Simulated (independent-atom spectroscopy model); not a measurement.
X-ray reflectivity of VO₂ / Si

Simulated: specular X-ray reflectivity by Parratt recursion with Névot-Croce roughness and Henke factors; no beam divergence or background; θ is the grazing angle of incidence, not 2θ. Photon energy 17479.3 eV; layers from the top.

| layer | density (g/cm³) | thickness (nm) | roughness of its top (nm) |
| --- | --- | --- | --- |
| VO₂ | 4.57 | 3.43 | 0.9 |
| Si | 2.33 | substrate | 0.2 |

(θ (°), log₁₀ R): (0.100, -0.03), (0.150, -1.11), (0.200, -1.56), (0.250, -1.93), (0.300, -2.28), (0.350, -2.64), (0.400, -3.04), (0.450, -3.49), (0.500, -4.03), (0.550, -4.70), (0.600, -5.20), (0.650, -5.02), (0.700, -4.88), (0.750, -4.85), (0.800, -4.91), (0.850, -5.01), (0.900, -5.14), (0.950, -5.29), (1.000, -5.43), (1.050, -5.56), (1.100, -5.67), (1.150, -5.77), (1.200, -5.86), (1.250, -5.95), (1.300, -6.03), (1.350, -6.12), (1.400, -6.20), (1.450, -6.29), (1.500, -6.37), (1.550, -6.46), (1.600, -6.54), (1.650, -6.62), (1.700, -6.70), (1.750, -6.78), (1.800, -6.86), (1.850, -6.93), (1.900, -7.01), (1.950, -7.09), (2.000, -7.17), (2.050, -7.24), (2.100, -7.32), (2.150, -7.40), (2.200, -7.47), (2.250, -7.55), (2.300, -7.62), (2.350, -7.70), (2.400, -7.78), (2.450, -7.85), (2.500, -7.93), (2.550, -8.00)

The reflectivity stays below one half from 0.15° on. Away from its ends the grid shows 1 minimum deeper than 0.02 in log₁₀ R, and log₁₀ R is -8.0 at 2.55°.
